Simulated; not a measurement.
Fields on a plane of Ba2TaBiO6 (space group Fm-3m)

```
Ba2TaBiO6
1.0
    0.00000     4.30268     4.30268
    4.30268     0.00000     4.30268
    4.30268     4.30268     0.00000
Ba Ta Bi O
2 1 1 6
Direct
  0.25000   0.25000   0.25000
  0.75000   0.75000   0.75000
  0.50000   0.50000   0.50000
  0.00000   0.00000   0.00000
  0.26919   0.73081   0.73081
  0.73081   0.26919   0.26919
  0.73081   0.26919   0.73081
  0.26919   0.73081   0.26919
  0.73081   0.73081   0.26919
  0.26919   0.26919   0.73081
```

The slice is a {100} plane (indices of the conventional cell) through the point (0.269, 0.731, 0.731) (fractional), spanned by u = [100] and v = [0 1 -1] in vectors of this cell: u (6.08 Å) and v (6.08 Å, at 90° to u). It covers one period; positions are fractions (u, v).

Atoms on it: Ba at (0.00, 0.50), 0.2 Å off the plane; Ba at (0.50, 0.00), 0.2 Å off the plane; O at (0.00, 0.00). Other atoms lie within 1 Å of the plane.

Level of theory: r2SCAN (plane waves to 500 eV, PAW, scalar-relativistic). k mesh 7×7×7. These are valence fields of a PAW run, semicore shells included where kept as valence: close to a nucleus they are smooth pseudo fields. Ba2TaBiO6 is run without spin polarisation. Ba2TaBiO6 was relaxed with its symmetry unable to fall. Spin-orbit coupling is left out, though Bi and Ta are heavy. This structure of Ba2TaBiO6 comes from the Materials Project and wasn't matched to a measured cell, so whether it has been observed is unchecked.

```
|xxx@%+  xxxxx  +%@xx|
|xx%@%*.  xxx  .*%@%x|
|%@@@%#=       =#%@@@|
|%%%%%#*=.   .=*#%%%%|
|=+*####*++=++*####*+|
|  .=*#%%%%%%%%%#*=. |
|    =*%@@@%@@@%*=   |
|xx  .+%@%xxx%@%+.  x|
|xxx  +%@xxxxx@%+  xx|
|xxx  =%%xxxxx%%=  xx|
|xxx  +%@xxxxx@%+  xx|
|xx  .+%@%xxx%@%+.  x|
|    =*%@@@%@@@%*=   |
|  .=*#%%%%%%%%%#*=. |
|=+*####*++=++*####*+|
|%%%%%#*=.   .=*#%%%%|
|%@@@%#=       =#%@@@|
|xx%@%*.  xxx  .*%@%x|
|xxx@%+  xxxxx  +%@xx|
|xxx%%=  xxxxx  =%@xx|
```
Scale: ten equal steps from 1.00 (start of ' ') to 9.69 (end of '@'), in the order ' .:-=+*#%@'. Values: electrostatic potential energy of an electron, from the cell's mean, in eV. The map has 20 points along u (one character each, u = 0 at the left) and 20 along v (v = 0 in the bottom row). Points within 0.8 Å of a nucleus are blanked (x), as the pseudised field means little there. Values under 1 eV are set to 1. The zero, the cell's mean, hangs on the PAW cores.

```
v \ u  0.00  0.10  0.20  0.30  0.40  0.50  0.60  0.70  0.80  0.90
-----  ----  ----  ----  ----  ----  ----  ----  ----  ----  ----
0.90   0.83  0.76  0.11  0.37  0.89  0.76  0.89  0.37  0.12  0.76
0.75   0.07  0.04  0.01  0.01  0.04  0.07  0.04  0.01  0.01  0.04
0.60   0.76  0.89  0.40  0.10  0.72  0.82  0.72  0.10  0.39  0.89
0.45      x  0.83  0.58  0.15  0.81  0.78  0.81  0.15  0.58  0.83
0.30   0.61  0.37  0.03  0.02  0.10  0.17  0.10  0.02  0.03  0.37
0.15   0.72  0.54  0.05  0.13  0.83  0.88  0.83  0.13  0.05  0.54
0.00      x  0.83  0.21  0.61  0.76     x  0.76  0.61  0.21  0.83
```

Values: electron localisation function (ELF). Points within 0.4 Å of a nucleus are blanked (x), as the pseudised field means little there.
